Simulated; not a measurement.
A starting guess for TiH₂:

```yaml
crystal:
  lattice:
    - [-1.59650, 1.59650, 2.13350]
    - [1.59650, -1.59650, 2.13350]
    - [1.59650, 1.59650, -2.13350]
  atoms:
    - { symbol: H, position: [0.75000, 0.25000, 0.50000] }
    - { symbol: H, position: [0.25000, 0.75000, 0.50000] }
    - { symbol: Ti, position: [0.00000, 0.00000, 0.00000] }
```

Problem. What pressure does r²SCAN in a plane-wave PAW code find here?

Solution. -2.8 GPa.

Problem. Cell and atoms are relaxed under the start's symmetry. What changes?

Solution. The volume shrinks by 2.1 % and the energy changes by -2 meV/atom; space group I4/mmm. Structure at the end of this first relaxation, on a coarse k-mesh:
```yaml
crystal:
  lattice:
    - [-1.59882, 1.59882, 2.08255]
    - [1.59882, -1.59882, 2.08255]
    - [1.59882, 1.59882, -2.08255]
  atoms:
    - { symbol: H, position: [0.75000, 0.25000, 0.50000] }
    - { symbol: H, position: [0.25000, 0.75000, 0.50000] }
    - { symbol: Ti, position: [0.00000, 0.00000, 0.00000] }
```

The workflow started from an entry of the Crystallography Open Database (COD), which files this formula under 2 space groups. Its standing as an ambient phase is unchecked. The cell was relaxed with r²SCAN under the symmetry of its start; whether a distortion lowers the energy is not shown. The run is not spin-polarised.

Potentials: the later of the program's two PAW sets.
